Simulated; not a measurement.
An input:

Input:
```yaml
crystal:
  lattice:
    - [5.3682257894, 0.0, 0.0]
    - [0.0, 5.3682257894, 0.0]
    - [0.0, 0.0, 3.2742051151]
  atoms:
    - { symbol: Zr, position: [0.2962418492, 0.2962418492, 0.0] }
    - { symbol: Zr, position: [0.7037581508, 0.7037581508, 0.0] }
    - { symbol: Zr, position: [0.2037581508, 0.7962418492, 0.5] }
    - { symbol: Zr, position: [0.7962418492, 0.2037581508, 0.5] }
    - { symbol: N, position: [0.0, 0.0, 0.0] }
    - { symbol: N, position: [0.5, 0.5, 0.5] }
kpoints:
  mp_grid: { grid: [8, 8, 12] }
  band_path:
    path:
      - [[0.0, 0.0, 0.0], [0.0, 0.5, 0.0], [0.5, 0.5, 0.0], [0.0, 0.0, 0.0], [0.0, 0.0, 0.5], [0.0, 0.5, 0.5], [0.5, 0.5, 0.5], [0.0, 0.0, 0.5]]  # Γ-X-M-Γ-Z-R-A-Z
      - [[0.0, 0.5, 0.0], [0.0, 0.5, 0.5]]  # X-R
      - [[0.5, 0.5, 0.0], [0.5, 0.5, 0.5]]  # M-A
    npoints: 12
basis: { xc_grid: 2 }
hamiltonian:
  xc: pbesol
  pseudopotentials: { kind: paw }
scf:
  n_extra_bands: 12
  convergence: { dr2_threshold: 0.0000000001 }
  occupations: { method: gaussian, width: 0.05 }
checkpoint: { write: metal.run }
output:
  forces: true
  stress: true
  eigenvalues: true
  cutoff_correction: 700 eV
  dos:
    e_range: [-15.0, 12.0]
    de: 0.05
    nscf_kmesh: { grid: [12, 12, 19] }
    projected: { site_lists: { cell: [N, Zr] } }
```

### Question
How many symmetry operations and irreducible k-points will the run report?

### Answer
16 operations, 105 of 768 k-points.

### Question
With a cutoff of 420 eV, how many plane waves at Γ?

### Answer
1859.

It took around 50 core-seconds (rough) on shared server cores.

Space group P4_2/mnm (anti-rutile). The first step of the workflow began from a Materials Project structure, measured or hypothetical; the Crystallography Open Database copy checked does not list it. Its standing as an ambient phase is unchecked. Symmetry was held in the PBEsol relaxation; of distortions, only those at the zone centre were tested. The run is not spin-polarised.

Potentials: the later of the program's two PAW sets.

The program is a plane-wave DFT code.
